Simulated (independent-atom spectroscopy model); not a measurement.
## X-ray reflectivity of Zr / Ga₂O₃ / In / CoSi₂ / Si

Model calculation of the specular X-ray reflectivity by Parratt recursion with Névot-Croce roughness and Henke factors; no beam divergence or background; θ is the grazing angle of incidence, not 2θ. Photon energy 10000 eV; layers from the top.

| layer | density (g/cm³) | thickness (nm) | roughness of its top (nm) |
| --- | --- | --- | --- |
| Zr | 5.76 | 7.67 | 0.67 |
| Ga₂O₃ | 5.16 | 11.2 | 0.61 |
| In | 6.44 | 6.93 | 0.59 |
| CoSi₂ | 4.76 | 18.1 | 0.83 |
| Si | 2.33 | substrate | 0.36 |

(θ (°), log₁₀ R): (0.070, -0.01), (0.090, -0.01), (0.110, -0.02), (0.130, -0.02), (0.150, -0.02), (0.170, -0.03), (0.190, -0.04), (0.210, -0.05), (0.230, -0.07), (0.250, -0.14), (0.270, -0.96), (0.290, -1.14), (0.310, -0.71), (0.330, -0.74), (0.350, -1.36), (0.370, -1.73), (0.390, -1.82), (0.410, -2.16), (0.430, -1.63), (0.450, -1.61), (0.470, -2.13), (0.490, -2.71), (0.510, -2.31), (0.530, -2.60), (0.550, -3.33), (0.570, -2.55), (0.590, -2.51), (0.610, -3.06), (0.630, -2.93), (0.650, -2.53), (0.670, -2.65), (0.690, -3.37), (0.710, -3.47), (0.730, -3.03), (0.750, -3.25), (0.770, -3.58), (0.790, -3.04), (0.810, -2.89), (0.830, -3.16), (0.850, -4.13)

The reflectivity stays below one half from 0.27° on. Away from its ends the grid shows 7 minima deeper than 0.02 in log₁₀ R, and log₁₀ R is -4.1 at 0.85°.
